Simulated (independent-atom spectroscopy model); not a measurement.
Simulated ion backscattering from a thin film (Rutherford cross sections with L'Ecuyer screening, mean atomic weights, no energy loss or resonances); ideal resolution, and atoms about as light as the ion give no peak. Conditions: 2 MeV ⁴He ions, scattering angle 150°.

Task: Which composition gives this spectrum?

```
energy (keV)  relative intensity
         169                0.43
         770                 3.4
         900                19.3
        1552               100.0
```

In this model the signal per atom, relative to the largest, is 0.00609 for the peak at 169, 0.0793 for the peak at 770, 0.104 for the peak at 900, 1.00 for the peak at 1552.

A. Li₂Co₄O₇F
B. LiCo₇O₇F
C. Li₅Co₇O₃F₁₃
D. Li₄Co₅O₉F

Result: C. Assignments: 169 Li, 770 O, 900 F, 1552 Co. Intensity over signal per atom gives Li 0.43/0.00609 ≈ 71, O 3.4/0.0793 ≈ 43, F 19.3/0.104 ≈ 190, Co 100.0/1.00 ≈ 100, in the ratio 5 : 3 : 13 : 7.
